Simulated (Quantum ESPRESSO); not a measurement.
**Quadrupole interaction in Li₂O₂ (changed cell)**

```
LiO
1.0
    3.13366     0.00000     0.00000
   -1.56683     2.71383     0.00000
    0.00000     0.00000     7.41853
Li O
4 4
Direct
  0.00000   0.00000   0.00000
  0.00000   0.00000   0.50000
  0.33333   0.66667   0.25000
  0.66667   0.33333   0.75000
  0.33333   0.66667   0.64668
  0.66667   0.33333   0.35332
  0.66667   0.33333   0.14668
  0.33333   0.66667   0.85332
```
The cell was made here from a computed Materials Project entry: strained by -2 % along the unique axis and by +1 % across it, atoms relaxed (PBE without dispersion, pw.x of a modified build of Quantum ESPRESSO, symmetry kept). The parent is Li2O2 in P6₃/mmc; whether this form has been observed was not checked. Stability against distortions was not tested.

Computed: field gradients by PBE PAW (JTH datasets; density from pw.x of Quantum ESPRESSO, gradients reconstructed from it by a script), 22.5 Ha, k-mesh 8×8×3 through Γ.

| site | site symmetry | Vzz (a.u.) | η_Q | ∣C_Q∣ (MHz) |
|---|---|---|---|---|
| Li1 (atoms 1, 2) | -3m | under 0.02 | – | under 0.19 (⁷Li) |
| Li2 (atoms 3, 4) | -6m2 | under 0.02 | – | under 0.19 (⁷Li) |
| O (atoms 5, 6, 7, 8) | 3m | 3.114 | 0.00 | 18.7 (¹⁷O) |

Quadrupole moments taken as inputs (sizes, barn, from the tables of PySCF and pymatgen): ⁷Li 0.0401, ¹⁷O 0.0256.

Principal values are ordered |Vxx| ≤ |Vyy| ≤ |Vzz|, η = (Vxx − Vyy)/Vzz, and C_Q = eQVzz/h is given by its size. Cores are frozen. Against all-electron runs on small test molecules, this scheme's |Vzz| missed by −2 to +6 % on O.
